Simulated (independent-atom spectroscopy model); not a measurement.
**Data sheet for BaGe₂Rh₂ from an independent-atom model**

Density 7.512 g/cm³ (from a DFT-relaxed cell); formula mass 488 g/mol; mass fractions Ba 28.1 %, Ge 29.7 %, Rh 42.1 %.

**Neutron scattering length density.** Calculated from tabulated bound coherent scattering lengths (real part) and cross sections, with absorption scaled as 1/v; nuclear scattering only. The compound holds a resonant absorber, so the scattering length and the 1/v rule are uncertain.

Wavelength 2.36 Å.

| Item | Value |
| --- | --- |
| Scattering length density | 3.08 × 10⁻⁶ Å⁻² |
| Critical q | 0.0124 Å⁻¹ |
| Absorption coefficient | 3.59 cm⁻¹ |
| Incoherent coefficient | 0.0103 cm⁻¹ |
| N × coherent cross section (no crystal structure) | 0.266 cm⁻¹ |
| 1/e length, absorption and incoherent | 2.78 mm |
| X-ray scattering length density at Cu Kα (rₑNΣf₁, Henke) | 54.1 × 10⁻⁶ Å⁻² |

**Ion backscattering.** Calculated for a thin film: kinematic factor at the mean atomic weight, Rutherford cross section in the laboratory frame with L'Ecuyer screening, area = atoms × cross section. Energy loss, isotope splitting and nuclear resonances are left out, resolution is ideal, and atoms about as light as the ion give no peak.

Conditions: 2 MeV ⁴He ions, scattering angle 150°.

```
energy (keV)  assignment  relative intensity  kinematic factor  cross section (b/sr)
        1628          Ge                50.6            0.8139                  1.51
        1730          Rh               100.0            0.8648                  2.98
        1794          Ba                77.3            0.8969                  4.61
```
